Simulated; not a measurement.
An unnamed-code run. Input:

Unnamed-code input:
```yaml
crystal:
  lattice:
    - [2.1876229075, 1.2630246745, 3.8455558265]
    - [-2.1876229075, 1.2630246745, 3.8455558265]
    - [0.0, -2.5260493491, 3.8455558265]
  atoms:
    - { symbol: Sb, position: [0.2673159645, 0.2673159645, 0.2673159645] }
    - { symbol: Sb, position: [0.7326840355, 0.7326840355, 0.7326840355] }
kpoints:
  mp_grid: { grid: [11, 11, 11] }
  band_path:
    path:
      - [[0.0, 0.0, 0.0], [0.5, 0.5, 0.5], [0.7614192134, 0.2385807866, 0.5]]  # Γ-T-H_2
      - [[0.5, -0.2385807866, 0.2385807866], [0.5, 0.0, 0.0], [0.0, 0.0, 0.0], [0.3692903933, -0.3692903933, 0.0]]  # H_0-L-Γ-S_0
      - [[0.6307096067, 0.0, 0.3692903933], [0.5, 0.0, 0.5], [0.0, 0.0, 0.0]]  # S_2-F-Γ
    npoints: 16
basis: { xc_grid: 2 }
hamiltonian:
  xc: pbe
  pseudopotentials: { paw: { folder: ./paw }, kind: paw }
scf:
  n_extra_bands: 8
  convergence: { dr2_threshold: 0.0000000001 }
  occupations: { method: gaussian, width: 0.05 }
checkpoint: { write: metal.run }
output:
  forces: true
  stress: true
  eigenvalues: true
  cutoff_correction: 700 eV
  dos:
    e_range: [-15.0, 12.0]
    de: 0.05
    nscf_kmesh: { grid: [17, 17, 17] }
    projected: { site_lists: { cell: [Sb] } }
```

Output (shortened):

```
Pseudopotentials: kind: paw
Pseudopotential: Sb, paw, valence charge 15
Functional definition: PBE
Crystal: 2 atoms, lattice volume = 63.752 Å³
Basis set: ecut = 420 eV, 1273 PW (Γ), exchange–correlation on 64×64×64 points (8 copies of the dense FFT grid, shifted against one another)
Bands: 23, of which v1, the nominal top of the filled ones, is band 15 counted from 1 (14 counted from 0)
Symmetry: 12 space group operations
Space group: R-3m (ITA 166), of the structure as read, at distance tolerance 4.0e-5 Å
k-points: 146 of 1331
Initial density: superposition of atomic densities (chi_scale 0.1, normalization cell)
Initial wavefunctions: pseudopotential atomic-orbital guess
Eigensolver: davidson
Functional: x = pbe(κ = 0.804, μ = 0.2195149727645171), c = pbe(β = 0.06672455060314922)
SCF iter   1: F=—  HF=-12969.145300 eV  |F-HF|=—  |Δ(HF+E_count)|=         —  Δρ=1.45e-2  dr2=1.02e-1  ethr=3.10e-3  ⟨swp⟩=6.8  Hψ=18405  notcnv=0  defer=15
all-band conjugate gradients solve this SCF's bands
preconditioner: auto → none
SCF iter   2: F=—  HF=-12969.148099 eV  |F-HF|=—  |Δ(HF+E_count)|=   2.80e-3  Δρ=7.30e-3  dr2=2.45e-2  ethr=3.39e-4  ⟨swp⟩=2.0  Hψ=5034  notcnv=0  defer=319
SCF iter   3: F=—  HF=-12969.150784 eV  |F-HF|=—  |Δ(HF+E_count)|=   2.69e-3  Δρ=6.16e-4  dr2=4.51e-4  ethr=8.17e-5  ⟨swp⟩=2.0  Hψ=3598  notcnv=0  defer=406
SCF iter   4: F=—  HF=-12969.150700 eV  |F-HF|=—  |Δ(HF+E_count)|=   8.39e-5  Δρ=3.01e-4  dr2=3.36e-5  ethr=1.50e-6  ⟨swp⟩=2.0  Hψ=5096  notcnv=0  defer=406
SCF iter   5: F=—  HF=-12969.150695 eV  |F-HF|=—  |Δ(HF+E_count)|=   4.78e-6  Δρ=6.80e-5  dr2=1.69e-6  ethr=1.12e-7  ⟨swp⟩=2.7  Hψ=5194  notcnv=0  defer=406
SCF iter   6: F=—  HF=-12969.150697 eV  |F-HF|=—  |Δ(HF+E_count)|=   1.42e-6  Δρ=8.37e-6  dr2=3.13e-8  ethr=5.64e-9  ⟨swp⟩=2.9  Hψ=5086  notcnv=0  defer=406
SCF iter   7: F=—  HF=-12969.150697 eV  |F-HF|=—  |Δ(HF+E_count)|=   1.50e-8  Δρ=1.52e-6  dr2=1.25e-9  ethr=1.04e-10  ⟨swp⟩=2.0  Hψ=5096  notcnv=0  defer=406
SCF iter   8: F=-12969.150697 eV  HF=-12969.150697 eV  |F-HF|=7.28e-12  |Δ(HF+E_count)|=  2.40e-10  Δρ=1.11e-7  dr2=6.06e-12  ethr=1.00e-12  ⟨swp⟩=10.5  Hψ=18777  notcnv=0
the last iteration of the SCF fills more bands at one k-point than at another …
SCF 1 converged in 8 iterations: F = -12969.150697 eV  dr2 = 6.06e-12
NSCF: frozen V_eff on 115 k-points
NSCF: frozen V_eff on 489 k-points
SCF converged after 8 iterations
Free energy (F): -12969.150697 eV
Harris-Foulkes:  -12969.150697 eV  (|F-HF|=7.28e-12)
Internal energy: -12969.150668 eV  (E = F + TS)
E sigma→0 (E₀):  -12969.150682 eV
Entropy (-TS):   -0.000028 eV (-0.014 meV/atom)
Estimated correction to a cutoff of 700 eV: -0.001273 eV
Fermi energy:    9.543670 eV
--- Per-component energies (eV) ---
  E_band       = -353.203035
  E_kinetic    = 323.882242
  E_local      = -3252.781941  (includes V_loc(G=0)·N_el)
  E_nonlocal   = 778.926986
  E_hartree    = 1345.170207
  E_xc         = -197.172049
  E_vxc        = -180.770379  (∫ρ·V_xc dr)
  E_paw        = -9086.508847  (= ΣΔE_a)
  E_vpaw       = -712.800684  (= ΣTr[D̂ρ^β])
  E_aug_tail   = 0.000275  (compensation charges beyond the density's cutoff)
  E_ewald      = -2880.667540
  E_smearing   = -0.000028  (= −TS)
  E_closure    = 0.000000  (closes the sum)
  Σ components = -12969.150697   (vs F -12969.150697, Δ=0.00e0)
  [band-id]    e_kinetic+e_local+e_nonlocal+2·e_hartree+e_vxc+e_vpaw+e_augmentation_tail = -353.203087   (vs E_band -353.203035, Δ=-5.22e-5)
--- Forces (eV/Å), atoms counted from 1 ---
  atom   1  Sb     0.00000000     0.00000000     0.00008103
  atom   2  Sb     0.00000000     0.00000000    -0.00008103
  max |Σ_I F_I| component: 2.17e-18 eV/Å
--- Stress (GPa, compression-positive) ---
       -0.002165       0.000000       0.000000
        0.000000      -0.002165       0.000000
        0.000000       0.000000      -0.000145
  P = ⅓ Tr σ = -0.0015 GPa (-0.015 kbar)
  The stress holds the Pulay correction. Without it, at fixed plane waves, as pw.x and ABINIT print it: P = -0.0166 GPa
  The stress includes an estimate of the error left by incomplete SCF convergence (largest component 0.0000 GPa).
--- Band table (eV; the first three rows and the last of 146) ---
  k-point 0: bands = ["-19.8691", "-19.8691", "-19.7955", "-19.7955", "-19.7709", "-19.6991", "-19.6991", "-19.6920", "-19.6273", "-19.6273", "-2.8324", "4.4151", "7.5440", "7.8089", "7.8089", "11.4772", "12.0845", "12.0845", "14.7368", "14.7368", "14.8374", "16.2219", "16.5130"]
  k-point 1: bands = ["-19.8665", "-19.8651", "-19.7941", "-19.7931", "-19.7693", "-19.7010", "-19.7002", "-19.6938", "-19.6314", "-19.6301", "-2.7458", "4.0796", "7.5786", "7.7846", "7.9004", "11.4532", "11.8422", "11.8929", "14.3321", "14.6537", "14.7543", "16.8540", "17.0575"]
  k-point 2: bands = ["-19.8592", "-19.8534", "-19.7905", "-19.7864", "-19.7645", "-19.7063", "-19.7042", "-19.6984", "-19.6427", "-19.6381", "-2.4876", "3.2695", "7.5784", "7.7279", "8.1622", "11.1287", "11.3352", "11.4074", "14.1772", "14.6846", "15.1038", "18.1550", "18.2837"]
  k-point 145: bands = ["-19.8321", "-19.8310", "-19.7815", "-19.7804", "-19.7559", "-19.7097", "-19.7089", "-19.7058", "-19.6689", "-19.6679", "-1.3943", "0.8261", "7.1462", "7.9673", "9.0167", "10.0582", "10.1100", "11.5220", "15.9918", "17.5308", "17.5980", "18.8602", "19.5936"]
  band table: 23 of 23 bands, residual norms ≤ 1.0e-3 eV
```

Cost: roughly 28 core-seconds on shared cores.

The cell was relaxed with PBE under the symmetry of its start. Scalar-relativistic: spin–orbit coupling is off unless named, which matters more the heavier the elements.

Potentials: the earlier of the program's two PAW sets.

The unnamed code is a plane-wave DFT program.
